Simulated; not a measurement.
HfO2 (fluorite), relaxed with HSE06 (plane waves, PAW): a = 5.057 Å, b = 5.057 Å, c = 5.057 Å, α = 90.00°, β = 90.00°, γ = 90.00°.

```
Item                  Value
--------------------  -----
gap (eV)               5.41
B₀ by P(V) fit (GPa)    271
```

**Question.** The same phase is relaxed and computed with PBE in the same code. What are the cell and these values now?

**Answer.** a = b = c = 5.098 Å, α = β = γ = 90.00°.

- gap (eV) = 3.75
- B₀ by P(V) fit (GPa) = 246

Not the usual ambient phase: HfO2, fluorite. All cells were relaxed under the symmetry of their starts (and spin orders); stability against distortions was not tested throughout. Rows with no word on spin ran without spin polarisation. Scalar-relativistic: spin–orbit coupling is off unless named, which matters more the heavier the elements.

Potentials: the earlier of the program's two PAW sets. The files were generated under PBE; for other functionals the program regenerates the frozen cores, and for LDA and PBEsol the local potential too.

The program is a plane-wave DFT code.
